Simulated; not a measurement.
Input file for the program:

Input:
```yaml
crystal:
  lattice:
    - [-1.3321974882, -11.6170780319, 0.0]
    - [-7.1379668321, 0.0, 0.0]
    - [-3.5688379162, -3.6438844171, -11.2706294105]
  atoms:
    - { symbol: P, position: [0.3274609128, 0.4096926099, 0.8509610894] }
    - { symbol: P, position: [0.6725390872, 0.5903073901, 0.1490389106] }
    - { symbol: P, position: [0.4742957244, 0.2823233687, 0.7263116823] }
    - { symbol: P, position: [0.5257042756, 0.7176766313, 0.2736883177] }
    - { symbol: P, position: [0.5821965016, 0.1580326543, 0.8488698195] }
    - { symbol: P, position: [0.4178034984, 0.8419673457, 0.1511301805] }
    - { symbol: P, position: [0.7244171488, 0.0333737364, 0.7219145087] }
    - { symbol: P, position: [0.2755828512, 0.9666262636, 0.2780854913] }
    - { symbol: P, position: [0.841115946, 0.8929642385, 0.8307803832] }
    - { symbol: P, position: [0.158884054, 0.1070357615, 0.1692196168] }
    - { symbol: P, position: [0.9737228921, 0.7572928701, 0.7020211711] }
    - { symbol: P, position: [0.0262771079, 0.2427071299, 0.2979788289] }
    - { symbol: P, position: [0.0697354271, 0.6628808986, 0.8346847581] }
    - { symbol: P, position: [0.9302645729, 0.3371191014, 0.1653152419] }
    - { symbol: P, position: [0.2248458672, 0.5287950926, 0.7255225235] }
    - { symbol: P, position: [0.7751541328, 0.4712049074, 0.2744774765] }
    - { symbol: P, position: [0.4878410473, 0.7981047489, 0.6541330889] }
    - { symbol: P, position: [0.5121589527, 0.2018952511, 0.3458669111] }
    - { symbol: P, position: [0.5810500874, 0.5421803851, 0.5943566011] }
    - { symbol: P, position: [0.4189499126, 0.4578196149, 0.4056433989] }
    - { symbol: P, position: [0.7399782787, 0.5486884606, 0.6524792623] }
    - { symbol: P, position: [0.2600217213, 0.4513115394, 0.3475207377] }
    - { symbol: P, position: [0.8295579985, 0.2955574795, 0.5890736994] }
    - { symbol: P, position: [0.1704420015, 0.7044425205, 0.4109263006] }
    - { symbol: P, position: [0.0003836421, 0.2731233128, 0.6298263499] }
    - { symbol: P, position: [0.9996163579, 0.7268766872, 0.3701736501] }
    - { symbol: P, position: [0.0828823458, 0.0170067552, 0.5651828867] }
    - { symbol: P, position: [0.9171176542, 0.9829932448, 0.4348171133] }
    - { symbol: P, position: [0.2291934185, 0.0445097341, 0.6349500011] }
    - { symbol: P, position: [0.7708065815, 0.9554902659, 0.3650499989] }
    - { symbol: P, position: [0.3341168419, 0.7882219986, 0.5918265153] }
    - { symbol: P, position: [0.6658831581, 0.2117780014, 0.4081734847] }
    - { symbol: P, position: [0.3962015158, 0.6879181352, 0.8454999322] }
    - { symbol: P, position: [0.6037984842, 0.3120818648, 0.1545000678] }
    - { symbol: P, position: [0.6844972158, 0.4024235518, 0.843573681] }
    - { symbol: P, position: [0.3155027842, 0.5975764482, 0.156426319] }
    - { symbol: P, position: [0.9535552244, 0.1317957782, 0.8249678981] }
    - { symbol: P, position: [0.0464447756, 0.8682042218, 0.1750321019] }
    - { symbol: P, position: [0.129384705, 0.9549412106, 0.8290444484] }
    - { symbol: P, position: [0.870615295, 0.0450587894, 0.1709555516] }
    - { symbol: P, position: [0.5499490214, 0.6131598305, 0.9194170954] }
    - { symbol: P, position: [0.4500509786, 0.3868401695, 0.0805829046] }
kpoints:
  mp_grid: { grid: [3, 4, 3] }
hamiltonian:
  xc: r2scan
  dispersion: d4
  pseudopotentials: { paw: { folder: ./paw }, kind: paw }
scf:
  occupations: { method: gaussian, width: 0.01 }
relax:
  f_tol: 0.002
  max_steps: 60
  cell: { stress_tol: 0.008 }
output: { eigenvalues: true }
```

Output (shortened):

```
Pseudopotential: P, paw, valence charge 5
Functional definition: r2SCAN
Crystal: 42 atoms, lattice volume = 934.587 Å³
Basis set: ecut = 500 eV, 23723 PW (Γ), exchange–correlation on 360×216×384 points (64 copies of the dense FFT grid, shifted against one another)
Bands: 147, of which v1, the nominal top of the filled ones, is band 105 counted from 1 (104 counted from 0)
Symmetry: 2 space group operations
Space group: P-1 (ITA 2), of the structure as read, at distance tolerance 9.8e-5 Å
k-points: 19 of 36
SCF 1 converged in 10 iterations: F = -31890.849500 eV  dr2 = 1.60e-8
relax step   1: F+E_penalty+E_count = -31890.84949982 eV  Δ(F+E_penalty+E_count) = +0.000e0 eV  max|allowed force component| = 1.394e-2 eV/Å  Δτ_max = 0.0000 Å  P = -0.012 GPa  Ω = 934.587 Å³  (10 SCF iters, dr2 threshold 1.00e-7 eV, accepted)
Crystal: 42 atoms, lattice volume = 934.885 Å³
Basis set: ecut = 500 eV, 23727 PW (Γ), exchange–correlation on 360×216×384 points (64 copies of the dense FFT grid, shifted against one another)
SCF 2 converged in 6 iterations: F = -31890.849772 eV  dr2 = 1.12e-8
relax step   2: F+E_penalty+E_count = -31890.84977168 eV  Δ(F+E_penalty+E_count) = -2.719e-4 eV  max|allowed force component| = 1.516e-2 eV/Å  Δτ_max = 0.0053 Å  P = -0.007 GPa  Ω = 934.885 Å³  energy of the carried Pulay correction = -2.669e-5 eV  (6 SCF …
Crystal: 42 atoms, lattice volume = 934.719 Å³
Basis set: ecut = 500 eV, 23721 PW (Γ), exchange–correlation on 360×216×384 points (64 copies of the dense FFT grid, shifted against one another)
SCF 3 converged in 6 iterations: F = -31890.850068 eV  dr2 = 3.92e-9
relax step   3: F+E_penalty+E_count = -31890.85006752 eV  Δ(F+E_penalty+E_count) = -2.958e-4 eV  max|allowed force component| = 9.678e-3 eV/Å  Δτ_max = 0.0040 Å  P = -0.001 GPa  Ω = 934.719 Å³  energy of the carried Pulay correction = -1.187e-5 eV  (6 SCF …
Crystal: 42 atoms, lattice volume = 934.335 Å³
Basis set: ecut = 500 eV, 23715 PW (Γ), exchange–correlation on 360×216×384 points (64 copies of the dense FFT grid, shifted against one another)
SCF 4 converged in 7 iterations: F = -31890.850622 eV  dr2 = 2.65e-9
relax step   4: F+E_penalty+E_count = -31890.85062230 eV  Δ(F+E_penalty+E_count) = -5.548e-4 eV  max|allowed force component| = 1.428e-2 eV/Å  Δτ_max = 0.0120 Å  P = +0.017 GPa  Ω = 934.335 Å³  energy of the carried Pulay correction = +2.259e-5 eV  (7 SCF …
Crystal: 42 atoms, lattice volume = 934.164 Å³
Basis set: ecut = 500 eV, 23707 PW (Γ), exchange–correlation on 360×216×384 points (64 copies of the dense FFT grid, shifted against one another)
SCF 5 converged in 6 iterations: F = -31890.850772 eV  dr2 = 4.65e-9
relax step   5: F+E_penalty+E_count = -31890.85077180 eV  Δ(F+E_penalty+E_count) = -1.495e-4 eV  max|allowed force component| = 1.417e-2 eV/Å  Δτ_max = 0.0041 Å  P = +0.016 GPa  Ω = 934.164 Å³  energy of the carried Pulay correction = +3.794e-5 eV  (6 SCF …
Crystal: 42 atoms, lattice volume = 933.761 Å³
Basis set: ecut = 500 eV, 23687 PW (Γ), exchange–correlation on 360×216×384 points (64 copies of the dense FFT grid, shifted against one another)
SCF 6 converged in 7 iterations: F = -31890.850968 eV  dr2 = 1.82e-9
relax step   6: F+E_penalty+E_count = -31890.85096805 eV  Δ(F+E_penalty+E_count) = -1.962e-4 eV  max|allowed force component| = 1.087e-2 eV/Å  Δτ_max = 0.0071 Å  P = +0.007 GPa  Ω = 933.761 Å³  energy of the carried Pulay correction = +7.407e-5 eV  (7 SCF …
Crystal: 42 atoms, lattice volume = 933.471 Å³
Basis set: ecut = 500 eV, 23683 PW (Γ), exchange–correlation on 360×216×384 points (64 copies of the dense FFT grid, shifted against one another)
SCF 7 converged in 5 iterations: F = -31890.851046 eV  dr2 = 7.11e-9
relax step   7: F+E_penalty+E_count = -31890.85104619 eV  Δ(F+E_penalty+E_count) = -7.814e-5 eV  max|allowed force component| = 7.409e-3 eV/Å  Δτ_max = 0.0031 Å  P = -0.001 GPa  Ω = 933.471 Å³  energy of the carried Pulay correction = +1.001e-4 eV  (5 SCF …
Crystal: 42 atoms, lattice volume = 933.307 Å³
Basis set: ecut = 500 eV, 23681 PW (Γ), exchange–correlation on 360×216×384 points (64 copies of the dense FFT grid, shifted against one another)
SCF 8 converged in 6 iterations: F = -31890.851081 eV  dr2 = 2.67e-10
relax step   8: F+E_penalty+E_count = -31890.85108108 eV  Δ(F+E_penalty+E_count) = -3.489e-5 eV  max|allowed force component| = 2.989e-3 eV/Å  Δτ_max = 0.0018 Å  P = -0.004 GPa  Ω = 933.307 Å³  energy of the carried Pulay correction = +1.148e-4 eV  (6 SCF …
Crystal: 42 atoms, lattice volume = 933.383 Å³
SCF 9 converged in 6 iterations: F = -31890.851085 eV  dr2 = 4.16e-10
relax step   9: F+E_penalty+E_count = -31890.85108523 eV  Δ(F+E_penalty+E_count) = -4.148e-6 eV  max|allowed force component| = 2.099e-3 eV/Å  Δτ_max = 0.0009 Å  P = -0.003 GPa  Ω = 933.383 Å³  energy of the carried Pulay correction = +1.080e-4 eV  (6 SCF …
Crystal: 42 atoms, lattice volume = 933.423 Å³
Basis set: ecut = 500 eV, 23685 PW (Γ), exchange–correlation on 360×216×384 points (64 copies of the dense FFT grid, shifted against one another)
SCF 10 converged in 6 iterations: F = -31890.851085 eV  dr2 = 1.83e-10
relax step  10: F+E_penalty+E_count = -31890.85108532 eV  Δ(F+E_penalty+E_count) = -8.836e-8 eV  max|allowed force component| = 9.712e-4 eV/Å  Δτ_max = 0.0005 Å  P = -0.001 GPa  Ω = 933.423 Å³  energy of the carried Pulay correction = +1.044e-4 eV  (6 SCF …
Crystal: 42 atoms, lattice volume = 933.423 Å³
SCF 11 converged in 6 iterations: F = -31890.850974 eV  dr2 = 2.12e-12
relax step  11: F+E_penalty+E_count = -31890.85097426 eV  Δ(F+E_penalty+E_count) = +1.111e-4 eV  max|allowed force component| = 9.682e-4 eV/Å  Δτ_max = 0.0000 Å  P = -0.001 GPa  Ω = 933.423 Å³  stress off target by 1.80e-3 GPa  SCF on the basis re-selected at …
SCF converged after 6 iterations
Stability not checked: this state was not tested for a lower state beside it, because too few of the mixer's solves of this state at the end of the SCF gave a …
Free energy (F): -31890.850974 eV
Harris-Foulkes:  -31890.850974 eV  (|F-HF|=3.64e-12)
Internal energy: -31890.850974 eV  (E = F + TS)
E sigma→0 (E₀):  -31890.850974 eV
Fermi energy:    5.619403 eV
--- Per-component energies (eV) ---
  E_band       = -268.200510
  E_kinetic    = 2879.920586
  E_local      = -4756.324513  (includes V_loc(G=0)·N_el)
  E_nonlocal   = 1331.251086
  E_hartree    = 1609.400211
  E_xc         = -2857.686922
  E_vxc        = -2748.906901  (∫ρ·V_xc dr)
  E_paw        = -23773.509894  (= ΣΔE_a)
  E_vpaw       = -320.505063  (= ΣTr[D̂ρ^β])
  E_aug_tail   = -0.000008  (compensation charges beyond the density's cutoff)
  E_vtau       = 127.563882  (kinetic-family band-sum trace: ∫τ·v_τ [+ j·A + Jᵃ·Aᵃ] dr)
  E_ewald      = -6314.800611
  E_disp       = -5.285535  (pairwise vdW)
  E_core_change = -3.815374  (= ΣΔE_core)
  E_smearing   =  0.000000  (= −TS)
  E_closure    = 0.000000  (closes the sum)
  Σ components = -31890.850974   (vs F -31890.850974, Δ=0.00e0)
--- Forces (eV/Å), atoms counted from 1 ---
  atom   1  P     -0.00029826     0.00050381     0.00002910
  atom   2  P      0.00029826    -0.00050381    -0.00002910
  atom   3  P      0.00028480    -0.00016211     0.00026536
  atom   4  P     -0.00028480     0.00016211    -0.00026536
  atom   5  P      0.00018631     0.00026937     0.00011380
  atom   6  P     -0.00018631    -0.00026937    -0.00011380
  atom   7  P     -0.00002125     0.00023066     0.00011277
  atom   8  P      0.00002125    -0.00023066    -0.00011277
  atom   9  P     -0.00020347     0.00026952     0.00034095
  atom  10  P      0.00020347    -0.00026952    -0.00034095
  atom  11  P      0.00030279     0.00008329     0.00001920
  atom  12  P     -0.00030279    -0.00008329    -0.00001920
  atom  13  P     -0.00060610    -0.00021115     0.00031026
  atom  14  P      0.00060610     0.00021115    -0.00031026
  atom  15  P     -0.00019849    -0.00011376     0.00011233
  atom  16  P      0.00019849     0.00011376    -0.00011233
  atom  17  P     -0.00073025    -0.00005337     0.00007231
  atom  18  P      0.00073025     0.00005337    -0.00007231
  atom  19  P      0.00002805     0.00065926    -0.00064976
  atom  20  P     -0.00002805    -0.00065926     0.00064976
  atom  21  P     -0.00006238    -0.00055507     0.00005208
  atom  22  P      0.00006238     0.00055507    -0.00005208
  atom  23  P      0.00004320     0.00000130    -0.00027341
  atom  24  P     -0.00004320    -0.00000130     0.00027341
  atom  25  P      0.00053308    -0.00018388    -0.00046612
  atom  26  P     -0.00053308     0.00018388     0.00046612
  atom  27  P     -0.00012777    -0.00065020    -0.00039192
  atom  28  P      0.00012777     0.00065020     0.00039192
  atom  29  P     -0.00008123     0.00010778    -0.00008102
  atom  30  P      0.00008123    -0.00010778     0.00008102
  atom  31  P      0.00035371     0.00010765    -0.00002704
  atom  32  P     -0.00035371    -0.00010765     0.00002704
  atom  33  P      0.00035993    -0.00014076     0.00073616
  atom  34  P     -0.00035993     0.00014076    -0.00073616
  atom  35  P     -0.00009133     0.00033500     0.00039751
  atom  36  P      0.00009133    -0.00033500    -0.00039751
  atom  37  P     -0.00058025    -0.00019210     0.00011323
  atom  38  P      0.00058025     0.00019210    -0.00011323
  atom  39  P      0.00042945     0.00003547     0.00021399
  atom  40  P     -0.00042945    -0.00003547    -0.00021399
  atom  41  P      0.00021067     0.00002913    -0.00096817
  atom  42  P     -0.00021067    -0.00002913     0.00096817
  max |Σ_I F_I| component: 0.00e0 eV/Å
--- Stress (GPa, compression-positive) ---
        0.000295       0.000016      -0.000249
        0.000016      -0.001032       0.000254
       -0.000249       0.000254      -0.001686
  P = ⅓ Tr σ = -0.0008 GPa (-0.008 kbar)
--- Band table (eV; the first three rows and the last of 19) ---
  k-point 0: bands = ["-10.8093", "-10.5908", "-10.1721", "-9.9642", "-9.7558", "-9.7178", "-8.9251", "-8.6437", "-8.5595", "-8.0187", "-7.9548", "-7.9370", "-7.8785", "-7.8049", "-7.7490", "-7.5044", "-7.4954", "-7.4033", "-7.3107", "-7.0318", "-6.4162", …
  k-point 1: bands = ["-10.7671", "-10.6547", "-10.1376", "-9.9892", "-9.7487", "-9.7216", "-8.8706", "-8.6662", "-8.5652", "-8.0150", "-7.9599", "-7.9320", "-7.8982", "-7.7939", "-7.7363", "-7.5591", "-7.4659", "-7.4232", "-7.2852", "-7.0754", "-6.3816", …
  k-point 2: bands = ["-10.7317", "-10.5362", "-10.3064", "-10.1513", "-9.5808", "-9.4248", "-8.9580", "-8.6465", "-8.5613", "-8.3252", "-8.2869", "-8.2624", "-8.1832", "-7.5083", "-7.4705", "-7.3930", "-7.3090", "-7.2177", "-7.1521", "-6.9993", "-6.3952", …
  k-point 18: bands = ["-10.5939", "-10.5307", "-10.4296", "-10.3686", "-9.2512", "-9.1744", "-9.0485", "-8.6587", "-8.6092", "-8.5394", "-8.4318", "-8.3523", "-8.2769", "-7.5234", "-7.4124", "-7.2138", "-7.1712", "-7.0635", "-7.0085", "-6.9104", "-6.6321", …
--- Relaxed structure (10 steps of the walk, 10 accepted, 1 SCFs on fresh bases) ---
  F+E_penalty+E_count = -31890.85097426 eV   max|allowed force component| = 9.682e-4 eV/Å   (the final SCF, on the basis selected at the relaxed cell)
  cell:  # Å, volume = 933.4228 Å³
    - [-1.3291337715289229, -11.615650373199008, 0.005525092507948619]
    - [-7.134182652877208, 0.0014485082978174628, 0.010943780659300257]
    - [-3.5489265578804194, -3.6394184455409664, -11.257150267797158]
  atoms:
    - { symbol: P, position: [0.32759264078653144, 0.41212048243119215, 0.8517918075870147] }
    - { symbol: P, position: [0.6724073592134685, 0.5878795175688081, 0.14820819241298566] }
    - { symbol: P, position: [0.47414864926451805, 0.2830274327414785, 0.7274653608393772] }
    - { symbol: P, position: [0.5258513507354818, 0.7169725672585219, 0.27253463916062304] }
    - { symbol: P, position: [0.5825752837119149, 0.15989789442018865, 0.8497230489349218] }
    - { symbol: P, position: [0.41742471628808503, 0.8401021055798116, 0.1502769510650782] }
    - { symbol: P, position: [0.7245323174030802, 0.033686031901176416, 0.7230913697223734] }
    - { symbol: P, position: [0.2754676825969201, 0.9663139680988236, 0.2769086302776264] }
    - { symbol: P, position: [0.8417053308050366, 0.8960007708545245, 0.8319869943520148] }
    - { symbol: P, position: [0.1582946691949636, 0.10399922914547545, 0.1680130056479853] }
    - { symbol: P, position: [0.9734810464691033, 0.7578487037792083, 0.7036697566606679] }
    - { symbol: P, position: [0.026518953530896908, 0.24215129622079146, 0.296330243339332] }
    - { symbol: P, position: [0.07037123418241364, 0.6659945997557182, 0.8357319125053173] }
    - { symbol: P, position: [0.9296287658175867, 0.33400540024428205, 0.1642680874946826] }
    - { symbol: P, position: [0.2247768818852291, 0.530248834059144, 0.7264258304321856] }
    - { symbol: P, position: [0.7752231181147708, 0.4697511659408561, 0.2735741695678145] }
    - { symbol: P, position: [0.48817255388852376, 0.7990130376590294, 0.654046386008931] }
    - { symbol: P, position: [0.5118274461114767, 0.20098696234097096, 0.34595361399106905] }
    - { symbol: P, position: [0.5808200331353192, 0.54203255628652, 0.5947695799462311] }
    - { symbol: P, position: [0.4191799668646811, 0.45796744371347997, 0.40523042005376886] }
    - { symbol: P, position: [0.7402188388239451, 0.5492589947857639, 0.6521807858084263] }
    - { symbol: P, position: [0.25978116117605493, 0.4507410052142362, 0.34781921419157374] }
    - { symbol: P, position: [0.8292825045101848, 0.29502989807093993, 0.5891573869139286] }
    - { symbol: P, position: [0.1707174954898155, 0.7049701019290603, 0.4108426130860715] }
    - { symbol: P, position: [0.0006259026606451334, 0.27375076155663414, 0.6289211290646023] }
    - { symbol: P, position: [0.9993740973393548, 0.7262492384433661, 0.37107887093539776] }
    - { symbol: P, position: [0.08268653651246843, 0.016170323368880912, 0.5653625431200487] }
    - { symbol: P, position: [0.9173134634875318, 0.9838296766311192, 0.4346374568799515] }
    - { symbol: P, position: [0.22946096962783047, 0.04558769847570515, 0.6342537702431449] }
    - { symbol: P, position: [0.7705390303721694, 0.9544123015242952, 0.36574622975685517] }
    - { symbol: P, position: [0.3342515313078871, 0.7883784036152877, 0.5919644878338315] }
    - { symbol: P, position: [0.6657484686921131, 0.2116215963847132, 0.40803551216616857] }
    - { symbol: P, position: [0.3966664003903831, 0.6905427092398068, 0.8456529072787348] }
    - { symbol: P, position: [0.6033335996096167, 0.3094572907601932, 0.15434709272126554] }
    - { symbol: P, position: [0.6852404257644698, 0.40456657708087235, 0.8435158905973151] }
    - { symbol: P, position: [0.31475957423553025, 0.5954334229191277, 0.15648410940268503] }
    - { symbol: P, position: [0.9546459587011172, 0.13566163704265138, 0.8243564979755825] }
    - { symbol: P, position: [0.045354041298883006, 0.864338362957349, 0.17564350202441736] }
    - { symbol: P, position: [0.1305042188018668, 0.9587733773863867, 0.8285078226448783] }
    - { symbol: P, position: [0.8694957811981333, 0.041226622613612984, 0.17149217735512176] }
    - { symbol: P, position: [0.5501288337950094, 0.6143538528987063, 0.9203189000849595] }
    - { symbol: P, position: [0.4498711662049906, 0.3856461471012939, 0.07968109991504053] }
```

Cost: about 50 core-minutes (a rough figure) on shared cores.

The first step of the workflow began from a Materials Project structure, measured or hypothetical; the Crystallography Open Database copy checked does not list it. It is not the phase usual at ambient conditions (space group No. 64). Symmetry was held in the r²SCAN+D4 relaxation; whether a distortion lowers the energy is not shown.

Potentials: the earlier of the program's two PAW sets. The files were generated under PBE; for other functionals the program regenerates the frozen cores, and for LDA and PBEsol the local potential too.

The program is a plane-wave DFT code.
